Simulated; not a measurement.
AgI:
```
AgI
1.0
    4.48568     0.00000     0.00000
   -2.24284     3.88471     0.00000
    0.00000     0.00000     7.33908
Ag I
2 2
Cartesian
  0.00000   2.58981   0.01921
  2.24284   1.29490   3.68875
  0.00000   2.58981   2.76890
  2.24284   1.29490   6.43844
```

Cartesian axes are those of the cell as given.

Question: Give the high-frequency dielectric tensor and the Born effective charge tensors of the independent atoms from DFPT, LDA in a plane-wave PAW code.

Answer: 
ε∞:
```
5.77  0.00  0.00
0.00  5.77  0.00
0.00  0.00  5.85
```
Z* of atom 1 (Ag), rows: field, columns: displacement, in e:
```
1.12  0.00  0.00
0.00  1.12  0.00
0.00  0.00  1.17
```
Z* of atom 3 (I), rows: field, columns: displacement, in e:
```
-1.12   0.00   0.00
 0.00  -1.12   0.00
 0.00   0.00  -1.17
```

Space group P6_3mc (wurtzite). The cell was relaxed with LDA under the symmetry of its start. No spin polarisation was allowed. Scalar-relativistic: spin–orbit coupling is off unless named, which matters more the heavier the elements.

Potentials: the earlier of the program's two PAW sets. The files were generated under PBE; for other functionals the program regenerates the frozen cores, and for LDA and PBEsol the local potential too.
